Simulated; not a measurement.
SrIr₂:
```yaml
crystal:
  lattice:
    - [0.00000, 3.87279, 3.87279]
    - [3.87279, 0.00000, 3.87279]
    - [3.87279, 3.87279, 0.00000]
  atoms:
    - { symbol: Sr, position: [0.75000, 0.75000, 0.75000] }
    - { symbol: Sr, position: [0.50000, 0.50000, 0.50000] }
    - { symbol: Ir, position: [0.12500, 0.62500, 0.12500] }
    - { symbol: Ir, position: [0.12500, 0.12500, 0.12500] }
    - { symbol: Ir, position: [0.62500, 0.12500, 0.12500] }
    - { symbol: Ir, position: [0.12500, 0.12500, 0.62500] }
```

Relaxed with PBE. Special points in fractions of this cell's reciprocal vectors: Γ (0.000, 0.000, 0.000); X (0.500, 0.000, 0.500); U (0.625, 0.250, 0.625); K (0.375, 0.375, 0.750); L (0.500, 0.500, 0.500); W (0.500, 0.250, 0.750).

**Question.** List the band energies nearest the Fermi level at these points for DFT-PBE with PAW potentials.

**Answer.** In eV from the Fermi level; about four levels below and three above (degenerate sets whole), none deeper than 8.9 eV; points with the same levels are listed once.

```
k                          below                above
-  -----------------------------  -------------------
Γ  -0.25 -0.25 -0.25 -0.16 -0.16       0.95 0.95 1.28
X        -0.27 -0.27 -0.15 -0.15  1.88 1.88 3.89 3.89
U         -1.05 -0.66 -0.53 0.00       0.31 1.29 2.31
L  -1.63 -1.63 -0.38 -0.38 -0.36       0.03 0.03 1.89
W        -0.80 -0.80 -0.75 -0.75  0.30 0.30 1.54 1.54
```

Space group Fd-3m (cubic Laves (MgCu2 type)). The first step of the workflow began from a Materials Project structure, measured or hypothetical; the Crystallography Open Database files this formula in space group No. 227, but the cells were not matched. Its standing as an ambient phase is unchecked. The cell was relaxed with PBE under the symmetry of its start; its stability against distortions is not shown here. The run is not spin-polarised. Spin–orbit coupling is left out wherever it is not named.

Potentials: the later of the program's two PAW sets.
